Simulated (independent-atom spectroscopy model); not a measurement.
## X-ray reflectivity of IrO₂ / InP

Simulated: specular X-ray reflectivity by Parratt recursion with Névot-Croce roughness and Henke factors; no beam divergence or background; θ is the grazing angle of incidence, not 2θ. Photon energy 10000 eV; layers from the top.

```
layer  density (g/cm³)  thickness (nm)  roughness of its top (nm)
 IrO₂               11            4.49                       0.82
  InP             4.81       substrate                       0.59
```

```tsv
θ (°)	log₁₀ R
0.1	-0.02
0.15	-0.03
0.2	-0.05
0.25	-0.20
0.3	-0.47
0.35	-0.69
0.4	-0.92
0.45	-1.15
0.5	-1.39
0.55	-1.66
0.6	-1.95
0.65	-2.27
0.7	-2.64
0.75	-3.09
0.8	-3.67
0.85	-4.39
0.9	-4.35
0.95	-4.02
1	-3.86
1.05	-3.81
1.1	-3.83
1.15	-3.90
1.2	-4.01
1.25	-4.17
1.3	-4.35
1.35	-4.58
1.4	-4.85
1.45	-5.17
1.5	-5.55
1.55	-5.98
1.6	-6.32
1.65	-6.34
1.7	-6.23
1.75	-6.16
1.8	-6.14
1.85	-6.18
1.9	-6.26
1.95	-6.38
2	-6.52
2.05	-6.68
2.1	-6.87
2.15	-7.07
2.2	-7.27
2.25	-7.47
2.3	-7.66
2.35	-7.83
2.4	-7.98
2.45	-8.11
2.5	-8.23
2.55	-8.35
2.6	-8.48
2.65	-8.62
2.7	-8.77
2.75	-8.93
```

The reflectivity stays below one half from 0.3° on. Away from its ends the grid shows 2 minima deeper than 0.02 in log₁₀ R, and log₁₀ R is -8.9 at 2.75°.
